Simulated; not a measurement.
Bi2Te3 (Bi2Te3 type, space group R-3m): map of one atom of the cell

Relaxed Bi2Te3 (Bi2Te3 type, space group R-3m):

```
Bi2Te3
1.0
    2.15783     1.24582     9.87406
   -2.15783     1.24582     9.87406
    0.00000    -2.49164     9.87406
Bi Te
2 3
Direct
  0.40072   0.40072   0.40072
  0.59928   0.59928   0.59928
  0.00000   0.00000   0.00000
  0.20741   0.20741   0.20741
  0.79259   0.79259   0.79259
```

Two-dimensional scan of atom 1 (Bi, nearest neighbour Te at 3.036 Å; its periodic images, 4.32 Å or more away, move with it): u runs along (1.000, 0.000, 0.000), v along (0.000, 0.000, 1.000) (Cartesian). Cell and other atoms are fixed.

Method: PBEsol-D3(BJ) (plane waves to 420 eV, PAW, scalar-relativistic). k mesh 7×7×7 (Γ-centred), Fermi-Dirac smearing 0.05 eV. E stands for the smeared free energy. Stress and pressure are positive under compression. Bi2Te3 was relaxed with its symmetry unable to fall. Spin-orbit coupling is left out, though Bi and Te are heavy. The PAW data are the program's earlier set. The zero of ΔE is the undisplaced structure. Axes are in Å.

ΔE (meV/cell), with u across and v down:

```tsv
v \ u	-0.460	-0.230	0.000	0.230	0.460
-0.460	1199	851	751	851	1199
-0.230	540	273	195	273	540
0.000	374	87	0	87	374
0.230	734	328	202	328	734
0.460	1606	986	793	986	1606
```

P (GPa), with u across and v down:

```
v \ u   -0.460  -0.230  0.000  0.230  0.460
------  ------  ------  -----  -----  -----
-0.460    2.47    1.16   0.73   1.16   2.47
-0.230    1.39    0.26  -0.11   0.26   1.39
0.000     1.51    0.38   0.01   0.38   1.51
0.230     2.79    1.47   1.04   1.47   2.79
0.460     5.09    3.38   2.85   3.38   5.09
```

Key numbers:

Principal force constants in the plane (five-point differences of the forces): 3.2 and 7.6 eV/Å². Softest direction at the centre: along u. Centre of the map: a minimum. Lowest place on the grid: u = 0.000 Å, v = 0.000 Å (0 meV/cell). Highest place on the grid, met at several equal points: u = -0.460 Å, v = 0.460 Å; u = 0.460 Å, v = 0.460 Å (1606 meV/cell).

(For displaced atoms, the force is minus the slope of the energy, and its curvature is a force constant, which sets phonon frequencies.)
